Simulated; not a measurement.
One crystal and one scan (energy over volume and axial ratio) at two levels, PBE (plane waves to 420 eV, PAW, scalar-relativistic) and PBEsol (plane waves to 420 eV, PAW, scalar-relativistic), each from its own relaxed cell and on its own mesh. The cell shown is that of PBE.

hypothetical Sc (diamond)

```yaml
crystal:
  lattice:
    - [0.00000, 3.24968, 3.24968]
    - [3.24968, 0.00000, 3.24968]
    - [3.24968, 3.24968, 0.00000]
  atoms:
    - { symbol: Sc, position: [0.25000, 0.25000, 0.25000] }
    - { symbol: Sc, position: [0.00000, 0.00000, 0.00000] }
```

The relaxed cell is deformed in two ways at once: its volume V is scaled, and at that volume it is stretched along z (the c axis of the conventional cell) so that c/a changes. Fractional atomic positions are held.

E stands for the smeared free energy. Sc is run without spin polarisation. Sc was placed on the diamond prototype; in this space group it isn't among the measured cells at hand, so it is a hypothetical phase, unless it forms under other conditions; the measured ambient cells at hand have space group No. 194. Sc was relaxed with its symmetry unable to fall. With partly filled bands, the response to shear is sensitive to the k mesh, so small differences along c/a are uncertain. Percentages come from the unrounded values. Both scans cover V/V₀ from 0.960 to 1.040 and (c/a)/(c/a)₀ from 0.920 to 1.080.

Results of PBE:

- Lattice constant a (Å) = 6.499
- Shear modulus C′ = (C11 − C12)/2 (fit, atoms clamped) (GPa) = -29

Q: Estimate the PBEsol values.

A: 
```csv
quantity,PBEsol,PBE − PBEsol
Lattice constant a (Å),6.258,+0.241 (+3.9 %)
"Shear modulus C′ = (C11 − C12)/2 (fit, atoms clamped) (GPa)",-34,+5 (+13 %)
```

PBE gives the higher value for: lattice constant a; shear modulus C′. Neither level is exact: the differences show how much the result hangs on the functional.

(Under strain, the slope of the energy per volume gives the stress and its curvature an elastic modulus.)
